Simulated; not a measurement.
MgBr2:
```xyz
3
Lattice="3.8356 0.0000 0.0000 -1.9178 3.3217 0.0000 0.0000 0.0000 6.3422" Properties=species:S:1:pos:R:3 pbc="T T T"
Mg     0.0000     0.0000     0.0000
Br     0.0000     2.2145     1.4975
Br     1.9178     1.1072     4.8448
```

Relaxed with r²SCAN+D4.

**Question.** Give charges and volumes of the independent atoms from Bader basins, DFT-r²SCAN+D4 with PAW potentials.

**Answer.** 

```tsv
atom	Bader charge (e)	Bader volume (Å³)
Mg1	+1.71	5.9
Br2	-0.86	37.3
```

Space group P-3m1 (CdI2 type). The first step of the workflow began from a Materials Project structure, measured or hypothetical; the Crystallography Open Database files this formula in space group No. 164, but the cells were not matched. Whether it is the stable phase at ambient conditions was not checked. Symmetry was held in the r²SCAN+D4 relaxation; its stability against distortions is not shown here.

Potentials: the later of the program's two PAW sets.
